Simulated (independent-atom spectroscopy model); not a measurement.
## X-ray reflectivity of In₂O₃ / HfN / Al₂O₃ / Ni / SiO₂

Simulated: specular X-ray reflectivity by Parratt recursion with Névot-Croce roughness and Henke factors; no beam divergence or background; θ is the grazing angle of incidence, not 2θ. Photon energy 8047.8 eV; layers from the top.

```tsv
layer	density (g/cm³)	thickness (nm)	roughness of its top (nm)
In₂O₃	6.6	24.1	0.39
HfN	12.93	16.1	0.42
Al₂O₃	3.67	3.36	0.79
Ni	7.57	2.87	0.7
SiO₂	2.2	substrate	0.2
```

(θ (°), log₁₀ R): (0.070, -0.01), (0.090, -0.02), (0.110, -0.02), (0.130, -0.03), (0.150, -0.03), (0.170, -0.04), (0.190, -0.05), (0.210, -0.05), (0.230, -0.06), (0.250, -0.07), (0.270, -0.09), (0.290, -0.10), (0.310, -0.13), (0.330, -0.18), (0.350, -0.30), (0.370, -0.80), (0.390, -0.80), (0.410, -0.47), (0.430, -0.67), (0.450, -1.61), (0.470, -1.14), (0.490, -0.87), (0.510, -1.09), (0.530, -1.71), (0.550, -1.71), (0.570, -1.78), (0.590, -2.94), (0.610, -1.73), (0.630, -1.32), (0.650, -1.36), (0.670, -1.86), (0.690, -5.75), (0.710, -2.14), (0.730, -2.02), (0.750, -2.66), (0.770, -2.63), (0.790, -1.88), (0.810, -1.72), (0.830, -1.90), (0.850, -2.55), (0.870, -3.52), (0.890, -2.59), (0.910, -2.58), (0.930, -3.33), (0.950, -3.24), (0.970, -2.49), (0.990, -2.33), (1.010, -2.52), (1.030, -3.13), (1.050, -5.15)

The reflectivity stays below one half from 0.35° on. Away from its ends the grid shows 7 minima deeper than 0.02 in log₁₀ R, and log₁₀ R is -5.2 at 1.05°.
